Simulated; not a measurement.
hypothetical PtSe2 (2H-MoS2 type, space group P6_3/mmc)

```
CELL_PARAMETERS angstrom
      3.50475     0.00000     0.00000
     -1.75238     3.03520     0.00000
      0.00000     0.00000    10.73911
ATOMIC_POSITIONS crystal
  Pt 0.33333 0.66667 0.75000
  Pt 0.66667 0.33333 0.25000
  Se 0.33333 0.66667 0.10764
  Se 0.66667 0.33333 0.60764
  Se 0.66667 0.33333 0.89236
  Se 0.33333 0.66667 0.39236
```

The slice is a (0001) plane (indices of the conventional cell) through the point (0.333, 0.667, 0.108) (fractional), spanned by u = [110] and v = [1 -1 0] in vectors of this cell: u (3.50 Å) and v (6.07 Å, at 90° to u). It covers one period; positions are fractions (u, v).

Method: PBEsol-D3(BJ) (plane waves to 420 eV, PAW, scalar-relativistic). k mesh 15×15×5. Inside the PAW spheres the values are not all-electron values, and peaks at nuclei hang on which shells count as valence. PtSe2 is run without spin polarisation. PtSe2 was placed on the 2H-MoS2 prototype; in this space group it isn't among the measured cells at hand, so it is a hypothetical phase, unless it forms under other conditions; the measured ambient cells at hand have space group No. 164. PtSe2 was relaxed with its symmetry unable to fall. Spin-orbit coupling is left out, though Pt is heavy.

### Question
Sketch the valence electron density on this plane as a map.

### Answer
```
|9875332111233578|
|7754322111223457|
|5543321111123345|
|3333221111122333|
|2222211111112222|
|1111111111111111|
|0011111111111110|
|0000112222211000|
|0001122333221100|
|0001223343322100|
|0012234555432210|
|0012345777543210|
|0112357898753211|
|1123357999753321|
|1123357898753321|
|1122345777543221|
|1112334555433211|
|1112233333332211|
|1111222222222111|
|1111111111111111|
|1111111000111111|
|2221100000001122|
|3322110000011223|
|4332210000012233|
|5543221000122345|
|7754321000123457|
|9875321101123578|
|9975332111233579|
```
Scale: ten equal steps from -1.29 (start of '0') to 1.66 (end of '9'), in the order '0123456789'. Values: log₁₀ of the valence density in e/Å³. The map has 16 points along u (one character each, u = 0 at the left) and 28 along v (v = 0 in the bottom row). The scale is logarithmic, as a density can span decades between atoms and voids.
